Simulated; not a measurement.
```cif
data_Be8
_chemical_formula_sum 'Be8'
_space_group_name_H-M_alt 'Fd-3m :1'
_space_group_IT_number 227
_space_group_name_Hall 'F 4d 2 3 -1d'
_cell_length_a 4.89893
_cell_length_b 4.89893
_cell_length_c 4.89893
_cell_angle_alpha 90.000
_cell_angle_beta 90.000
_cell_angle_gamma 90.000
loop_
_atom_site_label
_atom_site_type_symbol
_atom_site_symmetry_multiplicity
_atom_site_Wyckoff_symbol
_atom_site_fract_x
_atom_site_fract_y
_atom_site_fract_z
_atom_site_occupancy
Be1 Be 8 a 0.00000 0.00000 0.00000 1
```

Question: Describe the stacking of atomic layers parallel to (211) and the surface mesh of an ideal cut.

Answer: Surface mesh 3.464 Å × 8.485 Å, angle 90.0°, area 29.39 Å². The stacking repeats (up to a lateral shift) every 1.000 Å. Layers (atoms within 0.1 Å grouped), per mesh:

| layer | height (Å) | atoms | gap to next (Å) |
|---|---|---|---|
| 1 | 0.00 | Be2 | 1.00 |

The structure was relaxed: PBE, not spin-polarised, no dispersion term. The cell is a decorated prototype, which may or may not be a known phase. Worked out with spglib and pymatgen to 0.01 Å.
